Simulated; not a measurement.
Input:

CaSe:
```cif
data_CaSe
_chemical_formula_sum 'Ca1 Se1'
_space_group_name_H-M_alt 'P 1'
_space_group_IT_number 1
_cell_length_a 4.14940
_cell_length_b 4.14940
_cell_length_c 4.14940
_cell_angle_alpha 60.000
_cell_angle_beta 60.000
_cell_angle_gamma 60.000
loop_
_space_group_symop_operation_xyz
  'x, y, z'
loop_
_atom_site_label
_atom_site_type_symbol
_atom_site_fract_x
_atom_site_fract_y
_atom_site_fract_z
_atom_site_occupancy
Ca1 Ca 0.00000 0.00000 0.00000 1
Se1 Se 0.50000 0.50000 0.50000 1
```

This is the PBEsol-relaxed structure.

Q: All from plane-wave PAW PBEsol, unless another level is named. Estimate the electronic dielectric constant ε∞ (DFPT).

A: 5.84.

Q: Next, the Born charges (a third of the trace)?

A: Ca +2.35, Se -2.35 e.

Space group Fm-3m (rock salt). The cell was relaxed with PBEsol under the symmetry of its start. Spin–orbit coupling is left out wherever it is not named.

Potentials: the later of the program's two PAW sets.
